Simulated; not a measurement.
YSi2Ru2 in space group I4/mmm (No. 139; Y on 2a, Ru on 4d, Si on 4e) under volume change, PBE in a plane-wave PAW code, shape and atoms relaxed at each volume.

| V (Å³/atom) | E − E(relaxed) (meV/atom) | P (GPa) |
|---|---|---|
| 15.241 | 76.5 | 17.79 |
| 15.743 | 31.9 | 10.81 |
| 16.246 | 7.5 | 4.93 |
| 16.748 | 0.0 | 0.00 |
| 17.251 | 6.6 | -4.11 |
| 17.753 | 25.0 | -7.50 |
| 18.255 | 52.8 | -10.20 |

Q: What does a third-order Birch–Murnaghan fit give for V₀, B₀ and B′?

A: V₀ = 16.75 Å³/atom, B₀ = 148 GPa, B′ = 5.1.

The workflow started from an entry of the Crystallography Open Database (COD). Whether it is the stable phase at ambient conditions was not checked. Symmetry was held in the PBE relaxation; its stability against distortions is not shown here. No spin polarisation was allowed.

Potentials: the later of the program's two PAW sets.
